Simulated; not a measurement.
A starting guess for Pt:

```xyz
1
Lattice="0.0000 1.9600 1.9600 1.9600 0.0000 1.9600 1.9600 1.9600 0.0000" Properties=species:S:1:pos:R:3 pbc="T T T"
Pt     0.0000     0.0000     0.0000
```

Question: What pressure does DFT-PBE with PAW potentials find here?

Answer: 10.3 GPa.

Question: Cell and atoms are relaxed under the start's symmetry. What changes?

Answer: The volume grows by 3.8 % and the energy changes by -18 meV/atom; space group Fm-3m. Structure at the end of this first relaxation, on a 14×14×14 k-mesh:
```xyz
1
Lattice="0.0000 1.9847 1.9847 1.9847 0.0000 1.9847 1.9847 1.9847 0.0000" Properties=species:S:1:pos:R:3 pbc="T T T"
Pt     0.0000     0.0000     0.0000
```

The cell was relaxed with PBE under the symmetry of its start. The run is not spin-polarised. Scalar-relativistic: spin–orbit coupling is off unless named, which matters more the heavier the elements.

Potentials: the later of the program's two PAW sets.
